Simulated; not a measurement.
C9H8CoF6N4O2Si:
```xyz
31
Lattice="6.6939 0.0000 0.0000 0.0000 6.6939 0.0000 0.0000 0.0000 7.9529" Properties=species:S:1:pos:R:3 pbc="T T T"
Co     0.0000     0.0000     0.0000
Si     0.0000     0.0000     3.9764
F      0.0000     0.0000     2.2200
F      0.0000     0.0000     5.7329
F      1.1980     1.1980     3.9764
F      1.1980     5.4959     3.9764
F      5.4959     1.1980     3.9764
F      5.4959     5.4959     3.9764
N      4.7458     0.0000     0.0000
N      1.9481     0.0000     0.0000
C      4.0402     0.0000     1.1505
H      4.5831     0.0000     2.0905
C      4.0402     0.0000     6.8024
H      4.5831     0.0000     5.8624
C      2.6536     0.0000     1.1505
H      2.1108     0.0000     2.0905
C      2.6536     0.0000     6.8024
H      2.1108     0.0000     5.8624
N      0.0000     4.7458     0.0000
N      0.0000     1.9481     0.0000
C      0.0000     4.0402     1.1505
H      0.0000     4.5831     2.0905
C      0.0000     4.0402     6.8024
H      0.0000     4.5831     5.8624
C      0.0000     2.6536     1.1505
H      0.0000     2.1108     2.0905
C      0.0000     2.6536     6.8024
H      0.0000     2.1108     5.8624
C      3.3469     3.3469     3.9764
O      3.3469     3.3469     5.1465
O      3.3469     3.3469     2.8064
```
The run is spin-polarised; directions of the spins, atom by atom: ↑ 0 0 0 0 0 0 0 0 0 0 0 0 0 0 0 0 0 0 0 0 0 0 0 0 0 0 0 0 0 0.

Relaxed with PBE+D3(BJ). Special points in fractions of this cell's reciprocal vectors: Γ (0.000, 0.000, 0.000); X (0.000, 0.500, 0.000); M (0.500, 0.500, 0.000); Z (0.000, 0.000, 0.500); R (0.000, 0.500, 0.500); A (0.500, 0.500, 0.500).

Question: List the band energies nearest the valence-band maximum at these points for PBE+D3(BJ) in a plane-wave PAW code.

Answer: In eV from the valence-band maximum; about four levels below and three above (degenerate sets whole), none deeper than 8.9 eV; points with the same levels are listed once.

```
k                      below           above
---  -----------------------  --------------
Γ ↑  -0.87 -0.50 -0.50 -0.14  1.59 1.59 1.98
X ↑  -1.18 -0.51 -0.49 -0.21  1.60 1.84 1.89
M ↑  -1.65 -0.51 -0.51 -0.27  1.69 1.71 2.13
Z ↑  -0.87 -0.50 -0.50 -0.16  1.62 1.62 1.96
R ↑  -1.17 -0.52 -0.51 -0.22  1.61 1.84 1.92
A ↑  -1.64 -0.52 -0.52 -0.26  1.71 1.72 2.13
Γ ↓  -1.86 -0.13 -0.01 -0.01  1.56 1.56 2.14
X ↓   -1.87 -0.54 -0.03 0.00  1.57 1.99 2.09
M ↓  -1.90 -1.08 -0.01 -0.01  1.89 2.07 2.10
Z ↓  -1.86 -0.13 -0.02 -0.02  1.59 1.59 2.14
R ↓  -1.86 -0.53 -0.03 -0.01  1.58 2.01 2.10
A ↓  -1.85 -1.07 -0.02 -0.02  1.92 2.08 2.10
```

Space group P4/mmm. A built model cell of the porous framework SIFSIX-3-Co, Co(pyrazine)2(SiF6), with one CO2 a cell. Its standing as an ambient phase is unchecked. The PBE+D3(BJ) relaxation kept the symmetry of its start; its stability against distortions is not shown here. Spin order of the final state: ferromagnetic, the only order run, with low-spin Co(II) (1 μB a cell). High-spin Co(II), which is usual with such weak-field ligands, is not compared here; it would change the cell and the levels, so this is not a proven ground state. The cell computed holds one magnetic atom, so no antiferromagnetic order was within reach. No Hubbard U is applied.

Potentials: the later of the program's two PAW sets.
